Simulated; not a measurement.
C in space group P6_3/mmc (No. 194; C on 4e, C on 4f) under volume change, PBEsol in a plane-wave PAW code, shape and atoms relaxed at each volume.

```
V (Å³/atom)  E − E(relaxed) (meV/atom)  P (GPa)  gap on the k-mesh (eV)
-----------  -------------------------  -------  ----------------------
5.110                             74.0    50.44                    4.68
5.279                             31.3    31.21                    4.60
5.447                              7.4    14.51                    4.53
5.616                              0.0     0.00                    4.45
5.784                              6.8   -12.61                    4.38
5.953                              [?]      [?]                     [?]
6.121                              [?]      [?]                     [?]
```

Q: Fill in the missing entries.

A: 
- 6.121, E − E(relaxed) (meV/atom): 55.8
- 6.121, P (GPa): -33.09
- 6.121, gap on the k-mesh (eV): 4.25
- 5.953, E − E(relaxed) (meV/atom): 25.9
- 5.953, P (GPa): -23.57
- 5.953, gap on the k-mesh (eV): 4.32

Q: What does a third-order Birch–Murnaghan fit give for V₀, B₀ and B′?

A: V₀ = 5.62 Å³/atom, B₀ = 450 GPa, B′ = 3.7.

Q: How does the gap respond to pressure near equilibrium?

A: dE_g/d ln V ≈ -2.4 eV, so dE_g/dP = −(dE_g/d ln V)/B₀ ≈ 5.3 meV/GPa (for the gap sampled on this mesh).

The workflow started from a Materials Project entry (that database holds measured and hypothetical structures alike). The structure is the 4H polytype of diamond, with every atom bonded to four others, and not graphite, which shares this space group. The PBEsol relaxation kept the symmetry of its start; whether a distortion lowers the energy is not shown.

Potentials: the later of the program's two PAW sets.
